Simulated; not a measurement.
VBiO4 in space group C2 (No. 5; V on 2a, Bi on 2b, O on 4c, O on 4c) at seven volumes, PBEsol (plane waves, PAW), shape and atoms relaxed at each. One row is withheld.

```csv
V (Å³/atom),P (GPa)
13.671,2.86
14.121,1.68
14.572,0.72
15.023,0.00
15.473,-0.55
15.924,-0.92
16.375,?
```

Fit the shown pressures and predict the withheld one.

P = (3/2)B₀(x^(7/2) − x^(5/2))[1 + (3/4)(B′ − 4)(x − 1)] with x = (V₀/V)^(2/3). Least squares on the six rows gives V₀ = 15.027 Å³/atom, B₀ = 20.7 GPa, B′ = 8.42. At V = 16.375, x = 0.9443 and P = -1.22 GPa. The run itself gave -1.21 GPa.

The workflow started from a Materials Project entry (that database holds measured and hypothetical structures alike); the Crystallography Open Database copy checked does not list it. It is not the phase usual at ambient conditions (monoclinic clinobisvanite, space group No. 15). The cell was relaxed with PBEsol under the symmetry of its start; its stability against distortions is not shown here. The run is not spin-polarised. No Hubbard U is applied. Scalar-relativistic: spin–orbit coupling is off unless named, which matters more the heavier the elements.

Potentials: the later of the program's two PAW sets.
